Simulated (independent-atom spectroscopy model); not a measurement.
## X-ray reflectivity of Si₃N₄ / SrTiO₃

Simulated: specular X-ray reflectivity by Parratt recursion with Névot-Croce roughness and Henke factors; no beam divergence or background; θ is the grazing angle of incidence, not 2θ. Photon energy 8047.8 eV; layers from the top.

```
 layer  density (g/cm³)  thickness (nm)  roughness of its top (nm)
 Si₃N₄             2.89            32.1                        0.1
SrTiO₃             5.12       substrate                        0.9
```

(θ (°), log₁₀ R): (0.080, 0.00), (0.110, -0.01), (0.140, -0.01), (0.170, -0.01), (0.200, -0.02), (0.230, -0.03), (0.260, -0.17), (0.290, -0.15), (0.320, -1.05), (0.350, -1.09), (0.380, -1.18), (0.410, -2.07), (0.440, -2.33), (0.470, -1.78), (0.500, -1.96), (0.530, -2.80), (0.560, -2.76), (0.590, -2.31), (0.620, -2.41), (0.650, -3.01), (0.680, -3.28), (0.710, -2.77), (0.740, -2.75), (0.770, -3.14), (0.800, -3.65), (0.830, -3.21), (0.860, -3.06), (0.890, -3.27), (0.920, -3.76), (0.950, -3.64), (0.980, -3.38), (1.010, -3.44), (1.040, -3.77), (1.070, -3.97), (1.100, -3.72), (1.130, -3.64), (1.160, -3.83), (1.190, -4.11), (1.220, -4.03), (1.250, -3.89)

The reflectivity stays below one half from 0.32° on. Away from its ends the grid shows 7 minima deeper than 0.02 in log₁₀ R, and log₁₀ R is -3.9 at 1.25°.
